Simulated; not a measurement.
Polymorphs of AgI, each relaxed with LDA in a plane-wave PAW code:

A: zinc blende (F-43m)
a = b = c = 6.3480 Å, α = β = γ = 90.00°

```csv
atom,site,symmetry,x,y,z
Ag,4c,-43m,0.2500,0.2500,0.2500
I,4a,-43m,0.0000,0.0000,0.0000
```

B: P3_121
a = b = 4.382 Å, c = 10.232 Å, α = β = 90.00°, γ = 120.00°

| atom | site | symmetry | x | y | z |
|---|---|---|---|---|---|
| Ag | 3b | .2. | 0.4982 | 0.4982 | 0.5000 |
| I | 3a | .2. | 0.4992 | 0.4992 | 0.0000 |

Question: Rank these by energy per atom at 0 K (lowest first), as LDA gives it.

Answer: A (+0 meV/atom), B (+33 meV/atom)

Question: Give each one's gap.

Answer: A 1.06 eV; B 0.46 eV.

Typed or built starts, not in the databases checked: B. Neither is the stable ambient phase, which is wurtzite (β-AgI); zinc blende (γ-AgI) is metastable there. All cells were relaxed under the symmetry of their starts (and spin orders); stability against distortions was not tested throughout. Rows with no word on spin ran without spin polarisation. Scalar-relativistic: spin–orbit coupling is off unless named, which matters more the heavier the elements.

Energies hold the estimated change up to a 700 eV cutoff; steps of a few meV lie near the error of the meshes.

Potentials: the later of the program's two PAW sets.
